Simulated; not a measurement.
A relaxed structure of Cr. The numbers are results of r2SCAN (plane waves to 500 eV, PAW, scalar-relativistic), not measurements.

```xyz
2
Lattice="2.9597 0.0000 0.0000 0.0000 2.9597 0.0000 0.0000 0.0000 2.9597" Properties=species:S:1:pos:R:3 pbc="T T T"
Cr     0.0000     0.0000     0.0000
Cr     1.4798     1.4798     1.4798
```

### Question
Determine the symmetry and give the standard cell with its independent sites.

### Answer
Space group Im-3m (No. 229); a = b = c = 2.960 Å, α = β = γ = 90.00°

```tsv
atom	site	symmetry	x	y	z
Cr	2a	m-3m	0.0000	0.0000	0.0000
```

This is the bcc (W type).

### Question
Give the shortest distances between elements (the closest pairs, up to four, under 3.6 Å).

### Answer
Cr–Cr 2.56 Å.

```yaml
volume_per_atom: 12.96 Å³
band_gap: no gap (metallic)
Density of states at the Fermi level: about 0.12 states/eV/atom (0.05 eV Fermi–Dirac broadening, 16×16×16 k-mesh)
magnetic_moment: net 0.00 μB/atom, antiferromagnetic
```

Spin state reached: antiferromagnetic (net 0.00 μB/atom), from parallel starting moments; other spin orders were not run from this start.

The run could not lose the symmetry of its start; a randomly shaken copy of 4 atoms returns to this structure.
